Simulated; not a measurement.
The relaxed structure here is a generated cell of ScF3: the first start was made by placing the elements on the sites of a structure type, and the end was not matched to a known phase here, so it may be hypothetical.

One starting cell of ScF3 (a generated cell, ScF3 built in the AFLOW prototype A3B_cP8_223_c_a (A15, as in Cr3Si)) was relaxed twice with the program (plane waves, PAW, scalar-relativistic): with PBEsol at 420 eV and with PBE at 420 eV. The PBEsol result:

Space group Pm-3n (No. 223); a = b = c = 4.189 Å, α = β = γ = 90.00°

```tsv
atom	site	symmetry	x	y	z
F	6c	-4m.2	0.0000	0.5000	0.2500
Sc	2a	m-3.	0.0000	0.0000	0.0000
```

```
quantity                          PBEsol    PBE
--------------------------------  ------  -----
space group                        Pm-3n  Pm-3n
volume (Å³/atom)                    9.19   9.63
a (Å)                              4.189  4.255
gap (eV, no spin-orbit coupling)    2.81   2.71
```

Both levels end in the same structure; PBE's volume is 4.8 % larger; its gap is 0.10 eV smaller. Neither column is exact.

No spin polarisation in the result.

The run could not lower the symmetry of its start; a shaken copy of this end point relaxes with PBEsol to P-1 (No. 2), 509 meV/atom lower.

The program is a first-principles code.
